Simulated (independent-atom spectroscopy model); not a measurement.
## Ion backscattering of PrCdAu

Material: PrCdAu, density 10.182 g/cm³ (from a DFT-relaxed cell). Simulated ion backscattering from a thin film (Rutherford cross sections with L'Ecuyer screening, mean atomic weights, no energy loss or resonances); ideal resolution, and atoms about as light as the ion give no peak.

Conditions: 2 MeV ⁴He ions, scattering angle 160°.

| energy (keV) | assignment | relative intensity | kinematic factor | cross section (b/sr) |
| --- | --- | --- | --- | --- |
| 1742 | Cd | 37.2 | 0.8709 | 3.14 |
| 1791 | Pr | 56.0 | 0.8956 | 4.73 |
| 1848 | Au | 100.0 | 0.9242 | 8.45 |

Q: How do the shares of the listed intensity compare with the atomic fractions?

A: Au: 51.8 % of the intensity, 33.3 % of the atoms; Pr: 29.0 % of the intensity, 33.3 % of the atoms; Cd: 19.2 % of the intensity, 33.3 % of the atoms. The Rutherford cross section grows roughly as Z².
